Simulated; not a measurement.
GaRh₃C (anti-perovskite, space group No. 221) at seven volumes, r²SCAN in a plane-wave PAW code, scaled uniformly. One row is withheld.

```json
[
 {"V (Å³/atom)": "11.773", "P (GPa)": "?"},
 {"V (Å³/atom)": "12.162", "P (GPa)": "17.14"},
 {"V (Å³/atom)": "12.550", "P (GPa)": "7.83"},
 {"V (Å³/atom)": "12.938", "P (GPa)": "0.01"},
 {"V (Å³/atom)": "13.326", "P (GPa)": "-6.55"},
 {"V (Å³/atom)": "13.714", "P (GPa)": "-12.04"},
 {"V (Å³/atom)": "14.102", "P (GPa)": "-16.63"}
]
```

Problem. Fit the shown pressures and predict the withheld one.

Solution. Third-order Birch–Murnaghan: P = (3/2)B₀(x^(7/2) − x^(5/2))[1 + (3/4)(B′ − 4)(x − 1)] with x = (V₀/V)^(2/3). Least squares on the six rows gives V₀ = 12.938 Å³/atom, B₀ = 238.2 GPa, B′ = 4.88. At V = 11.773, x = 1.0649 and P = 28.31 GPa. The run itself gave 28.22 GPa.

Space group Pm-3m (anti-perovskite). The start of the workflow was typed in or built on a structure type; neither database checked (COD, Materials Project) lists it. Its standing as an ambient phase is unchecked. The r²SCAN relaxation kept the symmetry of its start; its stability against distortions is not shown here. No spin polarisation was allowed.

Potentials: the earlier of the program's two PAW sets. The files were generated under PBE; for other functionals the program regenerates the frozen cores, and for LDA and PBEsol the local potential too.
